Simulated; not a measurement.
BaTe:
```xyz
2
Lattice="0.0000 3.5323 3.5323 3.5323 0.0000 3.5323 3.5323 3.5323 0.0000" Properties=species:S:1:pos:R:3 pbc="T T T"
Ba     0.0000     0.0000     0.0000
Te     3.5323     3.5323     3.5323
```

Relaxed with DFT-PBE with PAW potentials. Indices refer to the conventional cell of Fm-3m, a = 7.065 Å, b = 7.065 Å, c = 7.065 Å, α = 90.00°, β = 90.00°, γ = 90.00°.

Problem. Simulate the powder diffraction pattern (Cu Kα, λ = 1.54184 Å; lines above 1 %) up to 2θ = 90°.

Solution. Simulated powder pattern, Cu Kα, λ = 1.54184 Å (kinematic, ideal powder, no thermal factors, no anomalous dispersion; the 30 strongest lines at most, above 1 %, up to 2θ = 90°):

```json
[
 {"2θ (°)": "25.21", "d (Å)": "3.532", "I/Imax (%)": "100", "hkl": "(200)"},
 {"2θ (°)": "35.96", "d (Å)": "2.498", "I/Imax (%)": "79", "hkl": "(220)"},
 {"2θ (°)": "44.42", "d (Å)": "2.039", "I/Imax (%)": "29", "hkl": "(222)"},
 {"2θ (°)": "51.76", "d (Å)": "1.766", "I/Imax (%)": "14", "hkl": "(400)"},
 {"2θ (°)": "58.42", "d (Å)": "1.580", "I/Imax (%)": "38", "hkl": "(420)"},
 {"2θ (°)": "64.63", "d (Å)": "1.442", "I/Imax (%)": "28", "hkl": "(422)"},
 {"2θ (°)": "76.24", "d (Å)": "1.249", "I/Imax (%)": "8.7", "hkl": "(440)"},
 {"2θ (°)": "81.80", "d (Å)": "1.177", "I/Imax (%)": "18", "hkl": "(442)+(600)"},
 {"2θ (°)": "87.29", "d (Å)": "1.117", "I/Imax (%)": "13", "hkl": "(620)"}
]
```

The cell was relaxed with PBE under the symmetry of its start; of distortions, only those at the zone centre were tested. Spin–orbit coupling is left out wherever it is not named.

Potentials: the later of the program's two PAW sets.
